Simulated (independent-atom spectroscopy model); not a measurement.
# X-ray reflectivity of GaN / Cu / La₂O₃ / Al₂O₃

Simulated: specular X-ray reflectivity by Parratt recursion with Névot-Croce roughness and Henke factors; no beam divergence or background; θ is the grazing angle of incidence, not 2θ. Photon energy 8047.8 eV; layers from the top.

| layer | density (g/cm³) | thickness (nm) | roughness of its top (nm) |
| --- | --- | --- | --- |
| GaN | 5.48 | 3.66 | 0.97 |
| Cu | 7.8 | 44.1 | 0.46 |
| La₂O₃ | 6.28 | 1.79 | 0.6 |
| Al₂O₃ | 3.95 | substrate | 0.6 |

(θ (°), log₁₀ R): (0.070, 0.00), (0.090, -0.01), (0.110, -0.01), (0.130, -0.01), (0.150, -0.01), (0.170, -0.01), (0.190, -0.01), (0.210, -0.02), (0.230, -0.02), (0.250, -0.02), (0.270, -0.02), (0.290, -0.03), (0.310, -0.03), (0.330, -0.04), (0.350, -0.06), (0.370, -0.14), (0.390, -0.65), (0.410, -1.06), (0.430, -1.05), (0.450, -1.25), (0.470, -2.26), (0.490, -1.44), (0.510, -1.87), (0.530, -3.04), (0.550, -1.94), (0.570, -2.14), (0.590, -3.75), (0.610, -2.54), (0.630, -2.40), (0.650, -3.04), (0.670, -3.22), (0.690, -2.72), (0.710, -2.95), (0.730, -3.93), (0.750, -3.08), (0.770, -2.89), (0.790, -3.36), (0.810, -4.44), (0.830, -3.14), (0.850, -3.00), (0.870, -3.45), (0.890, -4.62), (0.910, -3.32), (0.930, -3.12), (0.950, -3.42), (0.970, -4.34), (0.990, -3.59), (1.010, -3.28), (1.030, -3.42), (1.050, -4.03), (1.070, -3.95), (1.090, -3.51), (1.110, -3.51), (1.130, -3.89), (1.150, -4.26), (1.170, -3.84), (1.190, -3.70), (1.210, -3.89), (1.230, -4.33), (1.250, -4.25)

The reflectivity stays below one half from 0.39° on. Away from its ends the grid shows 11 minima deeper than 0.02 in log₁₀ R, and log₁₀ R is -4.3 at 1.25°.
